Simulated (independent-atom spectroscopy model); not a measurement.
**Pr₃Si₂: ion backscattering**

Material: Pr₃Si₂, density 5.851 g/cm³ (from a DFT-relaxed cell). Simulated ion backscattering from a thin film (Rutherford cross sections with L'Ecuyer screening, mean atomic weights, no energy loss or resonances); ideal resolution, and atoms about as light as the ion give no peak.

Input settings:

```yaml
task: "rbs"
elements: ["Pr", "Si"]
counts: [3, 2]
density: 5.851   # g/cm^3
ion: "H"
ion_energy: 0.1   # MeV
scattering_angle: 150   # deg
```

Conditions: 0.1 MeV ¹H ions, scattering angle 150°.

| energy (keV) | assignment | relative intensity | kinematic factor | cross section (b/sr) |
| --- | --- | --- | --- | --- |
| 87.5 | Si | 4.2 | 0.8747 | 28.6 |
| 97.4 | Pr | 100.0 | 0.9737 | 459 |
